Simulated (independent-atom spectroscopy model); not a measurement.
## Electron backscattering and penetration of CaP₂H₂O₇

Material: CaP₂H₂O₇, density 2.419 g/cm³ (from a DFT-relaxed cell). Simulated by single-scattering Monte Carlo in a thick homogeneous target (6000 tracks per energy, so values carry statistical noise): Dirac partial-wave elastic cross sections of free atoms and continuous slowing down by the Joy-Luo formula, without straggling or secondary electrons. Tracks are followed down to 3 % of the beam energy or 100 eV, whichever is larger.

Beam tilt 45° from the normal.

| beam (keV) | backscatter coefficient | mean exit energy / beam energy | depth holding 99 % of tracks (nm) | median deposition depth (nm) | radius holding 90 % of exits (nm) |
| --- | --- | --- | --- | --- | --- |
| 3 | 0.25 | 0.64 | 130 | 41 | 92 |
| 15 | 0.24 | 0.65 | 2000 | 640 | 1400 |
| 25 | 0.24 | 0.65 | 4900 | 1500 | 3500 |

Run: 1.1 s of CPU time on 1 thread of Intel(R) Xeon(R) Processor @ 2.60GHz (shared host), peak memory 0.87 GiB.
